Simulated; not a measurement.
## NaSeI: single run

Input:

```yaml
crystal:
  lattice:
    - [4.883812, 0.0, 0.0]
    - [0.0, 4.883812, 0.0]
    - [0.0, 0.0, 7.914907]
  atoms:
    - { symbol: I, position: [0.25, 0.25, 0.65] }
    - { symbol: I, position: [0.75, 0.75, 0.35] }
    - { symbol: Se, position: [0.25, 0.25, 0.21] }
    - { symbol: Se, position: [0.75, 0.75, 0.79] }
    - { symbol: Na, position: [0.75, 0.25, 0.0] }
    - { symbol: Na, position: [0.25, 0.75, 0.0] }
  symmetry: { tolerance: 0.0003 }
kpoints:
  mp_grid: { grid: [4, 4, 3], shift: [0, 0, 0] }
magnetization:
  spin_polarized: false
scf:
  occupations: { method: methfessel_paxton, width: 5.0 }
  max_iter: 75
hamiltonian:
  pseudopotentials: { kind: paw }
  xc: r2scan
basis:
  ecutwfc: 500
output:
  forces: true
  stress: true
  eigenvalues: true
```

Launch command:

```bash
dft run input.yaml --threads 1 --pin off --max-ram 2560MiB --backend cpu --events-out ev --progress --plain --runs-dir out
```

Origin of the cell: a known structure type with other elements, at an estimated volume, so it need not be a known compound.

Output (shortened):

```
band count auto-derived: 119 (N_el = 84.0; filled up to band 42; 51 by the electrons, moments and atoms)
Pseudopotentials: kind: paw
Pseudopotential: I, paw, valence charge 17, recommended cutoff 500 eV (meta_gga), I.paw
Pseudopotential: Se, paw, valence charge 16, recommended cutoff 500 eV (meta_gga), Se.paw
Pseudopotential: Na, paw, valence charge 9, recommended cutoff 500 eV (meta_gga), Na.paw
Functional definition: r2SCAN
  exchange = r2scan_x(k0 = k0, k1 = k1, a1 = a1)
  correlation = r2scan_c
Crystal: 6 atoms, lattice volume = 188.783 Å³
Basis set: ecut = 500 eV, 4765 PW (Γ), exchange–correlation on 144×144×240 points (64 copies of the dense FFT grid, shifted against one another)
Bands: 119, of which v1, the nominal top of the filled ones, is band 42 counted from 1 (41 counted from 0)
[… 12 lines left out …]
Initial density: superposition of atomic densities (neutral atoms: chi_scale 0, normalization atom), corrected by the library's trained network
Functional: x = r2scan, c = r2scan; τ floored in thin density (d = 2e-4 eV/Å³)
SCF iter   1: F=—  HF=-28992.855239 eV  Δρ=9.79e-3  dr2=2.82e-1  dr2_τ=7.95e-3
SCF iter   2: F=—  HF=-28992.832131 eV  S|Δr|=    0.00e0  Δρ=3.31e-3  dr2=1.23e-2  dr2_τ=2.13e-3
SCF iter   3: F=—  HF=-28992.831958 eV  S|Δr|=    0.00e0  Δρ=1.37e-3  dr2=3.78e-3  dr2_τ=1.00e-4
SCF iter   4: F=—  HF=-28992.829948 eV  S|Δr|=    0.00e0  Δρ=6.41e-4  dr2=6.25e-4  dr2_τ=1.38e-5
SCF iter   5: F=—  HF=-28992.829631 eV  S|Δr|=    0.00e0  Δρ=1.49e-4  dr2=5.76e-5  dr2_τ=1.31e-6
SCF iter   6: F=—  HF=-28992.829632 eV  S|Δr|=    0.00e0  Δρ=2.27e-5  dr2=1.23e-6  dr2_τ=4.72e-8
SCF iter   7: F=-28992.829632 eV  HF=-28992.829632 eV  S|Δr|=    0.00e0  Δρ=5.17e-6  dr2=3.67e-8  dr2_τ=2.68e-9
SCF 1 converged in 7 iterations: F = -28992.829632 eV  dr2 = 3.67e-8
SCF converged after 7 iterations
Stability not checked: this state was not tested for a lower state beside it, because cold or Methfessel-Paxton smearing, or corrected tetrahedra, fill the levels in a way that the test cannot read (fill_not_monotonic; […]
Free energy (F): -28992.829632 eV
Harris-Foulkes:  -28992.829632 eV  (|F-HF|=3.51e-8)
Internal energy: -28994.361334 eV  (E = F + TS)
E sigma→0 (E₀):  -28993.212558 eV
[… 21 lines left out …]
  atom   2  I      0.000000     0.000000    -0.150703
  atom   3  Se     0.000000     0.000000    -0.739639
  atom   4  Se     0.000000     0.000000     0.739639
  atom   5  Na     0.000000     0.000000     0.000000
  atom   6  Na     0.000000     0.000000    -0.000000
  max |Σ_I F_I| component: 1.21e-16 eV/Å
--- Stress (GPa, compression-positive) ---
        0.874358       0.000000       0.000000
        0.000000       0.874358       0.000000
        0.000000       0.000000      -1.342458
  P = ⅓ Tr σ = 0.1354 GPa (1.354 kbar)
```

What is wrong with this input?

It holds a smearing of electronvolts: `scf.occupations` typed as { method: methfessel_paxton, width: 5.0 }. The calculation finished and met its thresholds. Its numbers aren't properties of the system.

Time: 25 s on 1 thread of Intel(R) Xeon(R) Platinum 8375C CPU @ 2.90GHz (Ice Lake) (shared host), peak memory 1 GiB, from the program's own first density.
